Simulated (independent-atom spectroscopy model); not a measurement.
# Ion backscattering of YbP₂Ru₂

Material: YbP₂Ru₂, density 9.126 g/cm³ (from a DFT-relaxed cell). Calculated for a thin film: kinematic factor at the mean atomic weight, Rutherford cross section in the laboratory frame with L'Ecuyer screening, area = atoms × cross section. Energy loss, isotope splitting and nuclear resonances are left out, resolution is ideal, and atoms about as light as the ion give no peak.

Input settings:

```yaml
task: "rbs"
elements: ["Yb", "P", "Ru"]
counts: [1, 2, 2]
density: 9.126   # g/cm^3
ion: "Li"
ion_energy: 2.0   # MeV
scattering_angle: 170   # deg
```

Conditions: 2 MeV ⁷Li ions, scattering angle 170°.

```tsv
energy (keV)	assignment	relative intensity	kinematic factor	cross section (b/sr)
801	P	8.5	0.4005	0.598
1518	Ru	79.3	0.7588	5.61
1703	Yb	100.0	0.8513	14.1
```
